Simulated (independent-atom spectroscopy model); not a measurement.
**Ba₂YCu₄O₈: calculated X-ray and electron spectroscopy data**

Density 6.152 g/cm³ (from a cell in the Crystallography Open Database); formula mass 746 g/mol; mass fractions Ba 36.8 %, Y 11.9 %, Cu 34.1 %, O 17.2 %.

**Photoelectron survey.** Simulated survey. Each area is atoms × Dirac-Hartree-Slater cross section × dipole angular factor (unpolarised light) × TPP-2M mean free path, with flat transmission and tabulated elemental binding energies, so there are no chemical shifts. The TPP-2M gap parameter is set to 0, which shortens the paths if the solid is an insulator. Listed are full shells bound by more than 14 eV, with kinetic energy above 150 eV and area above 1 % of the strongest (a doublet is listed only if both partners pass the cuts on binding and kinetic energy, and then whole if its stronger partner passes 1 %); Auger lines and the 2s levels of N, O and F are left out, and shallow levels are bands in real solids.

Conditions: photon energy 1253.6 eV, 45° between source and analyser.

Peaks as binding energy (eV) (assignment, relative intensity): 14.8 (Ba 5p3/2, 2.5), 17.0 (Ba 5p1/2, 1.2), 23.1 (Y 4p3/2, 1.9), 24.4 (Y 4p1/2, 1.0), 30.3 (Ba 5s, 1.2), 75.1 (Cu 3p3/2, 22.1), 77.3 (Cu 3p1/2, 11.5), 89.9 (Ba 4d5/2, 23.9), 92.6 (Ba 4d3/2, 16.5), 122.5 (Cu 3s, 10.7), 155.8 (Y 3d5/2, 13.4), 157.7 (Y 3d3/2, 9.2), 178.6 (Ba 4p3/2, 15.1), 192.0 (Ba 4p1/2, 7.2), 253.5 (Ba 4s, 5.6), 298.8 (Y 3p3/2, 12.7), 310.6 (Y 3p1/2, 6.4), 392.0 (Y 3s, 4.4), 532.0 (O 1s, 53.9), 780.5 (Ba 3d5/2, 100.0), 795.7 (Ba 3d3/2, 67.6), 932.7 (Cu 2p3/2, 96.5), 952.3 (Cu 2p1/2, 47.8), 1096.7 (Cu 2s, 16.9).

**Photon attenuation.** Computed as the mass-weighted sum of elemental attenuation coefficients from the Elam tables.

| hν (keV) | μ/ρ (cm²/g) | half-value layer (mm) | photo (%) | coherent (%) | incoherent (%) |
| --- | --- | --- | --- | --- | --- |
| 6.15 | 310.4 | 0.00363 | 99.0 | 0.9 | 0.0 |
| 8.048 | 155.3 | 0.00726 | 98.5 | 1.5 | 0.0 |
| 10 | 151.3 | 0.00745 | 98.7 | 1.2 | 0.1 |
| 15 | 51.64 | 0.0218 | 97.5 | 2.3 | 0.2 |
| 20 | 30.66 | 0.0367 | 96.9 | 2.7 | 0.3 |
| 59.54 | 4.212 | 0.268 | 93.2 | 3.8 | 3.0 |
| 99.9 | 1.102 | 1.02 | 82.9 | 6.0 | 11.0 |
| 150 | 0.4301 | 2.62 | 66.3 | 7.5 | 26.3 |
| 260 | 0.1683 | 6.70 | 35.4 | 6.9 | 57.8 |
| 511 | 0.08895 | 12.7 | 11.0 | 3.5 | 85.4 |

**X-ray optical constants.** Calculated from Henke scattering factors for independent atoms, n = 1 − δ + iβ; rough below about 100 eV and near edges. The attenuation length counts photoabsorption alone, and no critical angle is given where β exceeds 0.3 δ.

```
hν (eV)          δ          β  attenuation length (μm)  critical angle (°)
    487  2.730e-03  8.517e-04                    0.238                   –
  524.9  2.243e-03  6.960e-04                    0.270                   –
    841  9.318e-04  4.992e-04                    0.235                   –
 1486.7  4.621e-04  1.526e-04                    0.435                   –
 2293.2  2.040e-04  4.152e-05                     1.04                1.16
   2600  1.614e-04  2.759e-05                     1.38                1.03
 2984.3  1.234e-04  1.703e-05                     1.94               0.900
 6403.8  2.655e-05  2.738e-06                     5.63               0.417
  24200  1.935e-06  4.487e-08                     90.9               0.113
```

The total electron density is 1.64 per Å³.
